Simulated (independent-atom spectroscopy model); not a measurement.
## X-ray reflectivity of Sc / SiO₂

Model calculation of the specular X-ray reflectivity by Parratt recursion with Névot-Croce roughness and Henke factors; no beam divergence or background; θ is the grazing angle of incidence, not 2θ. Photon energy 8047.8 eV; layers from the top.

| layer | density (g/cm³) | thickness (nm) | roughness of its top (nm) |
| --- | --- | --- | --- |
| Sc | 2.84 | 20.1 | 0.2 |
| SiO₂ | 2.2 | substrate | 0.98 |

```
θ (°)  log₁₀ R
  0.1    -0.03
 0.15    -0.05
  0.2    -0.10
 0.25    -0.49
  0.3    -1.25
 0.35    -1.73
  0.4    -1.81
 0.45    -2.12
  0.5    -2.52
 0.55    -2.60
  0.6    -2.64
 0.65    -2.86
  0.7    -3.14
 0.75    -3.20
  0.8    -3.21
 0.85    -3.36
  0.9    -3.57
 0.95    -3.65
    1    -3.66
 1.05    -3.75
  1.1    -3.91
 1.15    -4.01
  1.2    -4.02
 1.25    -4.08
  1.3    -4.20
 1.35    -4.29
  1.4    -4.33
 1.45    -4.38
  1.5    -4.46
 1.55    -4.54
  1.6    -4.60
 1.65    -4.64
  1.7    -4.70
 1.75    -4.77
  1.8    -4.83
 1.85    -4.87
  1.9    -4.92
 1.95    -4.98
    2    -5.03
 2.05    -5.08
  2.1    -5.13
 2.15    -5.18
  2.2    -5.23
 2.25    -5.27
  2.3    -5.32
 2.35    -5.36
  2.4    -5.41
 2.45    -5.46
  2.5    -5.50
 2.55    -5.54
  2.6    -5.59
 2.65    -5.63
  2.7    -5.67
 2.75    -5.71
  2.8    -5.75
 2.85    -5.79
  2.9    -5.83
 2.95    -5.87
    3    -5.91
 3.05    -5.95
```

The reflectivity stays below one half from 0.25° on. Away from its ends the grid shows no minima deeper than 0.02 in log₁₀ R, and log₁₀ R is -6.0 at 3.05°.
